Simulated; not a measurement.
According to plane-wave PAW PBEsol, C in the hexagonal phase (P6_3/mmc; C on 6h) relaxes to a = 4.436 Å, c = 2.519 Å.

The Kohn–Sham gap is 2.24 eV (direct). The valence maximum lies at Γ and the conduction minimum at Γ. HSE06 on the same cell gives 3.28 eV. Electrons at the band edge weigh 0.14, 0.14, 1.2 mₑ (principal values).

The bulk modulus is 326 GPa. The relaxed-ion elastic constants in GPa are C11 = 590, C12 = 209, C13 = 94.9, C33 = 1050, C44 = 363. The elastic constants imply a Debye temperature near 1730 K. Perturbation theory gives ε∞ = 6.08 (xx = yy), 4.56 (zz). The phonon dispersion is stable (no imaginary branch). The highest mode at Γ lies at 1455 cm^-1.

The start of the workflow was typed in or built on a structure type. Its sites differ from those of the usual phase in this space group: another stacking or structure type. The PBEsol relaxation kept the symmetry of its start.

Potentials: the earlier of the program's two PAW sets. The files were generated under PBE; for other functionals the program regenerates the frozen cores, and for LDA and PBEsol the local potential too.
